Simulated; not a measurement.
SnS (space group Cmcm)

```
CELL_PARAMETERS angstrom
      2.03093    -5.78377     0.00000
      2.03093     5.78377     0.00000
      0.00000     0.00000     4.06318
ATOMIC_POSITIONS crystal
  Sn 0.87493 0.12507 0.25000
  Sn 0.12507 0.87493 0.75000
  S  0.65240 0.34760 0.25000
  S  0.34760 0.65240 0.75000
```

The slice is a (001) plane (indices of the conventional cell) through the point (0.875, 0.125, 0.250) (fractional), spanned by u = [110] and v = [1 -1 0] in vectors of this cell: u (4.06 Å) and v (11.57 Å, at 90° to u). It covers one period; positions are fractions (u, v).

Method: r2SCAN+rVV10 (plane waves to 500 eV, PAW, scalar-relativistic). k mesh 9×9×8. These are valence fields of a PAW run, semicore shells included where kept as valence: close to a nucleus they are smooth pseudo fields. SnS was relaxed with its symmetry unable to fall. This is one of several known forms of SnS; the measured ambient cells at hand have space group No. 62.

### Question
Sketch the valence electron density on this plane as a map.

### Answer
```
|8866331111113366|
|4444220000002244|
|4444220000002244|
|5555331100113355|
|3355442211224455|
|5555442211224455|
|5544331100113344|
|2222111111111122|
|0000112222221100|
|0000224444442200|
|0011336688663311|
|1111448899884411|
|1111336688663311|
|0000224444442200|
|0000224444442200|
|0011335555553311|
|1122445533554422|
|1122445555554422|
|0011334455443311|
|1111112222221111|
|2222110000001122|
|4444220000002244|
|8866331100113366|
|9988441111114488|
```
Scale: ten equal steps from -1.56 (start of '0') to 1.22 (end of '9'), in the order '0123456789'. Values: log₁₀ of the valence density in e/Å³. The map has 8 points along u (two characters each, u = 0 at the left) and 24 along v (v = 0 in the bottom row). The scale is logarithmic, as a density can span decades between atoms and voids.
